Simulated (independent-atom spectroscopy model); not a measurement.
**CaBPd₃: X-ray fluorescence**

Material: CaBPd₃, density 7.847 g/cm³ (from a DFT-relaxed cell). Calculated with the Sherman equation for a thick sample under monochromatic light: primary fluorescence only, ideal detector. Only a fixed set of main lines is modelled (Kα, Kβ; from Sc Lℓ, Lη, Lα, Lβ1-4,6,15, Lγ1-3; from Gd Mα and Mβ, which are rough), and Siegbahn partners within 80 eV are merged at their weighted mean. Lines under 1 keV or 0.3 % are left out.

Input settings:

```yaml
task: "xrf"
elements: ["Ca", "B", "Pd"]
counts: [1, 1, 3]
density: 7.847   # g/cm^3
photon_energy: 17.479   # keV
incidence_angle: 45   # deg
take_off_angle: 45   # deg
```

Conditions: 17.479 keV photons, incidence 45°, take-off 45° from the surface.

| energy (keV) | assignment | relative intensity | depth (μm) |
| --- | --- | --- | --- |
| 2.503 | Pd Lℓ | 2.8 | 1.3 |
| 2.660 | Pd Lη | 0.94 | 1.5 |
| 2.838 | Pd Lα1,2 | 100.0 | 1.7 |
| 2.990 | Pd Lβ1 | 41.6 | 1.9 |
| 3.062 | Pd Lβ3,4 | 23.4 | 2.1 |
| 3.087 | Pd Lβ6 | 0.85 | 2.1 |
| 3.172 | Pd Lβ2,15 | 10.6 | 2.2 |
| 3.329 | Pd Lγ1 | 1.5 | 0.82 |
| 3.553 | Pd Lγ2,3 | 1.4 | 0.71 |
| 3.690 | Ca Kα1,2 | 23.5 | 0.68 |
| 4.013 | Ca Kβ1,3 | 3.6 | 0.83 |

The depth is the 1/e sampling depth of each line in this geometry.

No peak is listed for B: its lines are not excited, lie outside the range or fall under the cut.
